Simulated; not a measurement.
**Computed energy over volume and axial ratio: hypothetical FeGe (rock salt)**

hypothetical FeGe (rock salt)

```xyz
2
Lattice="0.0000 2.5109 2.5109 2.5109 0.0000 2.5109 2.5109 2.5109 0.0000" Properties=species:S:1:pos:R:3 pbc="T T T"
Ge     0.0000     0.0000     0.0000
Fe     2.5109     2.5109     2.5109
```

Two coordinates are scanned: the volume, and the ratio of the stretch along z (the conventional c axis) to the stretch across it. Atoms keep their fractional coordinates.

Method: r2SCAN (plane waves to 500 eV, PAW, scalar-relativistic). k mesh 16×16×16 (Γ-centred), Fermi-Dirac smearing 0.05 eV. The energy includes the smearing's −TS. Stress and pressure are positive under compression. With partly filled bands, the response to shear is sensitive to the k mesh, so small differences along c/a are uncertain. FeGe was placed on the rocksalt prototype; in this space group it isn't among the measured cells at hand, so it is a hypothetical phase, unless it forms under other conditions; the measured ambient cells at hand have space group No. 198. FeGe was relaxed with its symmetry unable to fall. Relaxed FeGe ends ferromagnetic. The magnetic order is the one the run started from; other orders were not tried. ΔE is measured from the relaxed starting cell.

ΔE (meV/atom), with V/V₀ across and (c/a)/(c/a)₀ down:

```tsv
(c/a)/(c/a)₀ \ V/V₀	0.920	0.947	0.973	1.000	1.027	1.053	1.080
0.920	75	53	39	31	30	34	43
0.947	49	30	18	14	15	22	33
0.973	35	17	7	3	6	14	27
1.000	30	13	3	0	3	11	25
1.027	34	17	6	3	6	14	27
1.053	46	27	16	12	14	21	33
1.080	63	43	30	25	26	31	42
```

σzz (GPa), with V/V₀ across and (c/a)/(c/a)₀ down:

```
(c/a)/(c/a)₀ \ V/V₀  0.920  0.947  0.973  1.000  1.027  1.053  1.080
-------------------  -----  -----  -----  -----  -----  -----  -----
0.920                 22.3   17.7   13.1    9.0    5.6    2.7    0.0
0.947                 16.8   12.5    8.9    5.7    2.6   -0.2   -2.6
0.973                 11.9    8.5    5.4    2.6    0.1   -2.2   -4.2
1.000                  8.3    5.1    2.4    0.0   -2.2   -4.2   -5.9
1.027                  5.0    2.3   -0.1   -2.2   -4.2   -5.8   -7.2
1.053                  2.5    0.0   -2.1   -4.0   -5.7   -7.1   -8.2
1.080                  0.4   -1.7   -3.8   -5.5   -6.8   -7.9   -8.8
```

Derived quantities:

The shear modulus C′ = (C11 − C12)/2 (fit, atoms clamped) is 69 GPa. Lowest place on the grid: V/V₀ = 1.000, (c/a)/(c/a)₀ = 1.000 (0 meV/atom). Highest place on the grid: V/V₀ = 0.920, (c/a)/(c/a)₀ = 0.920 (75 meV/atom).

The 49 points together took around 60 core-minutes (rough).

(Under strain, the slope of the energy per volume gives the stress and its curvature an elastic modulus.)
